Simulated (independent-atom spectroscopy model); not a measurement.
X-ray fluorescence of NdBeCu₄

Material: NdBeCu₄, density 7.611 g/cm³ (from a DFT-relaxed cell). Calculated with the Sherman equation for a thick sample under monochromatic light: primary fluorescence only, ideal detector. Only a fixed set of main lines is modelled (Kα, Kβ; from Sc Lℓ, Lη, Lα, Lβ1-4,6,15, Lγ1-3; from Gd Mα and Mβ, which are rough), and Siegbahn partners within 80 eV are merged at their weighted mean. Lines under 1 keV or 0.3 % are left out.

Input settings:

```yaml
task: "xrf"
elements: ["Nd", "Be", "Cu"]
counts: [1, 1, 4]
density: 7.611   # g/cm^3
photon_energy: 15.0   # keV
incidence_angle: 30   # deg
take_off_angle: 60   # deg
```

Conditions: 15 keV photons, incidence 30°, take-off 60° from the surface.

| energy (keV) | assignment | relative intensity | depth (μm) |
| --- | --- | --- | --- |
| 5.228 | Nd Lα1,2 | 7.1 | 3.4 |
| 5.722 | Nd Lβ1 | 4.8 | 4.0 |
| 5.723 | Nd Lβ4 | 0.84 | 4.0 |
| 5.829 | Nd Lβ3 | 1.3 | 4.1 |
| 6.090 | Nd Lβ2,15 | 1.5 | 4.3 |
| 6.604 | Nd Lγ1 | 0.70 | 3.4 |
| 6.894 | Nd Lγ2,3 | 0.40 | 3.2 |
| 8.041 | Cu Kα1,2 | 100.0 | 3.7 |
| 8.905 | Cu Kβ1,3 | 15.5 | 4.3 |

The depth is the 1/e sampling depth of each line in this geometry.

No peak is listed for Be: its lines are not excited, lie outside the range or fall under the cut.
